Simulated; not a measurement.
# From the elastic tensor of ZrRh₃ at 8 GPa (stress–strain coefficients) to moduli and sound speeds

All numbers below come from DFT PBEsol, scalar-relativistic, plane waves, PAW. Cutoff 420 eV, 12×12×12 k-points (Γ-centred), Fermi-Dirac smearing of 0.15 eV. No spin polarisation.

It takes space group Pm-3m (No. 221, cubic). The conventional cell has a = 3.867 Å, b = 3.867 Å, c = 3.867 Å, α = 90.00°, β = 90.00°, γ = 90.00°. Zr (site symmetry m-3m) is surrounded by 12 Rh at 2.73 Å. Rh (site symmetry 4/mmm) is surrounded by 4 Zr at 2.73 Å and 8 Rh at 2.73 Å.

In a metal, frequencies and elastic constants depend on the k mesh and the smearing, soft modes and shear constants most. Other phases may be more stable at this pressure.

Relaxed-ion constants (GPa, on the Cartesian axes of the calculation):
C11 = 389.2, C12 = 213.9, C13 = 213.9, C22 = 389.2, C23 = 213.9, C33 = 389.2, C44 = 176.0, C55 = 176.0, C66 = 176.0 GPa; the others vanish.

Density 11.489 g/cm³; 4 atoms in 57.80 Å³.

The values that follow are for a polycrystal of randomly turned grains, by Hill's mean where one number stands.

With S = C⁻¹: B_V = (C11+C22+C33+2(C12+C13+C23))/9, G_V = (C11+C22+C33−C12−C13−C23+3(C44+C55+C66))/15, 1/B_R = S11+S22+S33+2(S12+S13+S23), 15/G_R = 4(S11+S22+S33−S12−S13−S23)+3(S44+S55+S66); Hill is their mean. Then v_l = √((B+4G/3)/ρ), v_t = √(G/ρ), v_m = [(2/v_t³+1/v_l³)/3]^(−1/3) and Θ = (ħ/k_B)·v_m·(6π²n/V)^(1/3) for n atoms in the volume V; E = 9BG/(3B+G), ν = (3B−2G)/(2(3B+G)) and A^U = 5G_V/G_R + B_V/B_R − 6.

* Bulk modulus, Voigt / Reuss / Hill: 272.3 / 272.3 / 272.3 GPa
* Shear modulus, Voigt / Reuss / Hill: 140.7 / 125.4 / 133.0 GPa
* Young's modulus: 343 GPa
* Poisson ratio: 0.290
* Pugh ratio B/G: 2.05
* Universal anisotropy index: 0.61
* Longitudinal and transverse sound speeds: 6257 and 3403 m/s
* Debye temperature from the mean sound speed: 464 K

Cost: 1 run of about 2.6 core-minutes, on Arm Neoverse V1 (shared hosts).